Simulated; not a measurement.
Profile along the Ga–Sb line in hypothetical GaSb (rock salt)

hypothetical GaSb (rock salt)

```
GaSb
1.0
    0.00000     2.85486     2.85486
    2.85486     0.00000     2.85486
    2.85486     2.85486     0.00000
Ga Sb
1 1
Direct
  0.00000   0.00000   0.00000
  0.50000   0.50000   0.50000
```

Fields along a shortest Ga–Sb line of a {100} plane (2.85 Å), from Ga to Sb, interpolated on the slice's grid (step about 0.2 Å). Calculation: PBE-D3(BJ) (plane waves to 420 eV, PAW, scalar-relativistic). k mesh 14×14×14. These are valence fields of a PAW run, semicore shells included where kept as valence: close to a nucleus they are smooth pseudo fields. GaSb was placed on the given prototype; in this space group it isn't among the measured cells at hand, so it is a hypothetical phase, unless it forms under other conditions; the measured ambient cells at hand have space group No. 216. GaSb was relaxed with its symmetry unable to fall. Spin-orbit coupling is left out, though Sb is heavy. The relaxation of GaSb began in Pnma and ended in this group.

```csv
distance from Ga (Å),valence electron density (e/Å³),electron localisation function
0.00,52.37,x
0.14,41.63,x
0.29,21.39,x
0.43,7.67,x
0.57,2.48,0.14
0.71,1.01,0.24
0.86,0.56,0.29
1.00,0.38,0.32
1.14,0.30,0.39
1.28,0.27,0.51
1.43,0.28,0.58
1.57,0.33,0.56
1.71,0.41,0.48
1.85,0.57,0.40
2.00,0.90,0.35
2.14,1.71,0.25
2.28,3.75,0.11
2.42,7.94,x
2.56,14.23,x
2.71,20.42,x
2.85,23.07,x
```

x: too close to a nucleus for the ELF to mean much.

Density on the Ga–Sb line (2.85 Å) at its density minimum, 1.3 Å from Ga: 0.27 e/Å³. ELF at that point: 0.5. ELF maximum in the middle third of the Ga–Sb line: 0.58, 1.5 Å from Ga.
